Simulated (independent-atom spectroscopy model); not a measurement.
## Electron backscattering and penetration of Rb₂HgSbCl₆

Material: Rb₂HgSbCl₆, density 3.45 g/cm³ (from a DFT-relaxed cell). Monte Carlo simulation with 6000 electron tracks, free-atom Dirac elastic cross sections and the Joy-Luo stopping power; no straggling, secondaries or channelling.

Beam tilt 70° from the normal.

| beam (keV) | backscatter coefficient | mean exit energy / beam energy | depth holding 99 % of tracks (nm) | median deposition depth (nm) | radius holding 90 % of exits (nm) |
| --- | --- | --- | --- | --- | --- |
| 5 | 0.58 | 0.80 | 260 | 60 | 160 |
| 20 | 0.63 | 0.84 | 2400 | 610 | 1400 |
| 25 | 0.61 | 0.84 | 3500 | 910 | 2000 |

Run: 1.1 s of CPU time on 1 thread of Intel(R) Xeon(R) Processor @ 2.60GHz (shared host), peak memory 0.87 GiB.
